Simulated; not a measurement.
A: Zn₂SnO₄ (space group Imma), a = 5.9926 Å, b = 6.2425 Å, c = 8.6716 Å, α = 90.00°, β = 90.00°, γ = 90.00°
B: Al4W (space group Cm), a = 5.2429 Å, b = 17.6857 Å, c = 5.2022 Å, α = 90.00°, β = 99.94°, γ = 90.00°
C: Co2N (space group Pnnm), a = 4.2236 Å, b = 4.4831 Å, c = 2.7927 Å, α = 90.00°, β = 90.00°, γ = 90.00°
D: CuI (wurtzite), a = b = 4.187 Å, c = 6.898 Å, α = β = 90.00°, γ = 120.00°

Scan: energy against volume (even scaling of the relaxed cell, symmetry kept). All come from one method, each on a k mesh of its own. Al4W is run without spin polarisation. All were relaxed with their symmetry unable to fall. Co2N is run without spin polarisation. CuI is run without spin polarisation. Spin-orbit coupling is left out. This is one of several known forms of CuI; the measured ambient cells at hand have space group No. 156 or 216. This structure of Al4W comes from the Materials Project and wasn't matched to a measured cell, so whether it has been observed is unchecked. This structure of Zn2SnO4 comes from the Materials Project and wasn't matched to a measured cell, so whether it has been observed is unchecked.

Problem. Rank these by bulk modulus at fixed cell shape (fitted) (lowest first), as PBEsol (plane waves to 420 eV, PAW, scalar-relativistic) gives it.

Solution. D (49.1 GPa), B (124 GPa), A (157 GPa), C (283 GPa)

(A scan under strain: stresses follow from slopes of the energy per volume, elastic moduli from its curvatures.)
